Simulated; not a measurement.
# Field gradients of La7Rh3 from run to run

Cell of run 1: a computed structure from the Materials Project (it need not be an observed phase), atoms as given.

Space group P6_3mc (No. 186); a = 10.3159, c = 6.4882 Å, γ = 120.00°.

```csv
site,Wyckoff,site symmetry,x,y,z
La1,2b,3m.,0.6667,0.3333,0.5671
La3,6c,.m.,0.8749,0.7498,0.7641
La9,6c,.m.,0.4578,0.9156,0.5931
Rh,6c,.m.,0.1900,0.3799,0.8562
```

One atom of each set is listed.

Relaxed positions (PBE, cell held):

La1 (0.6667, 0.3333, 0.5598)
La3 (0.8747, 0.7495, 0.7858)
La9 (0.4607, 0.9214, 0.5968)
Rh (0.1880, 0.3760, 0.8333)

All runs are DFT with the program (plane waves and PAW, scalar-relativistic unless spin–orbit coupling is named, Γ-centred meshes, Fermi–Dirac smearing where given) in this cell.

Run 1: PBE, atoms as given; 420 eV, 4×4×5 k-points, smearing 0.05 eV.
Run 2: PBE, atoms relaxed; 420 eV, 4×4×5 k-points, smearing 0.05 eV.
Run 3: r2SCAN, at the relaxed atoms; 500 eV, 4×4×5 k-points, smearing 0.05 eV.

(1) What does each run give, and what moves the gradients most?

Answers

(1) 

```json
{"run": "1", "La1 V_zz (η)": "-2.16 (0.00)", "La3 V_zz (η)": "6.08 (0.80)", "Rh V_zz (η)": "7.68 (0.33)"}
{"run": "2", "La1 V_zz (η)": "-4.05 (0.00)", "La3 V_zz (η)": "6.70 (0.52)", "Rh V_zz (η)": "7.27 (0.80)"}
{"run": "3", "La1 V_zz (η)": "-4.92 (0.00)", "La3 V_zz (η)": "6.37 (0.73)", "Rh V_zz (η)": "8.72 (0.74)"}
```

V_zz in 10²¹ V/m²; 3 of the 4 sets of like atoms are followed. Against run 1, the gradient tensors on these sites move by at most 5.30 in run 2 (Rh), 6.05 in run 3 (Rh). Taken one at a time, the positions of the atoms (as given or relaxed) move the tensors on these sites by up to 5.30 (largest principal value of the change, on Rh), the functional (r2SCAN with its higher cutoff) by 1.45 (Rh). On La3 and Rh V_xx and V_yy change places between runs (or their axes turn by over 50°), so η hides a larger change.

Without spin–orbit coupling (the program notes it for La and Rh) the gradients can shift by some per cent, and by up to a factor of two, as the program warns. With these PAW files V_zz is typically within 2 to 3 % of all-electron values, but misses above 10 % occur on Rh. In runs 1, 2, 3 there is no gap above 0.1 eV, so the gradients can move by 10 % or more with the k-mesh.

Timing: 3 timed runs behind this (inputs of 20 atoms) took 2.7 to 11 min of wall time each, on 2 threads of Arm Neoverse V1. Launch command: `dft run input.yaml --threads 2 --pin off --max-ram 5120MiB --backend cpu --events-out ev --progress --plain --runs-dir out`. The hosts were shared with other jobs. The program was a development build.
